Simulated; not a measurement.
According to the unnamed program at the PBE level (PAW), KYO₂ in the trigonal phase (R-3m; K on 3a, Y on 3b, O on 6c) relaxes to a = 3.479 Å, c = 18.753 Å. K has 6 nearest neighbours from 2.81 Å (octahedral); Y has 6 nearest neighbours from 2.32 Å (octahedral). Its formation energy from the elements is -2.74 eV/atom, with no fitted shifts.

It is gapped at this level: 4.05 eV (indirect). The valence maximum lies at Γ and the conduction minimum at F (3 equivalent valleys).

The first step of the workflow began from a Materials Project structure, measured or hypothetical; the Crystallography Open Database copy checked does not list it. Its standing as an ambient phase is unchecked. The cell was relaxed with PBE under the symmetry of its start; whether a distortion lowers the energy is not shown. No spin polarisation was allowed. The references are the lowest solids computed at this level, not always the standard phases (solids in place of the gases). Scalar-relativistic: spin–orbit coupling is off unless named, which matters more the heavier the elements.

Potentials: the later of the program's two PAW sets.
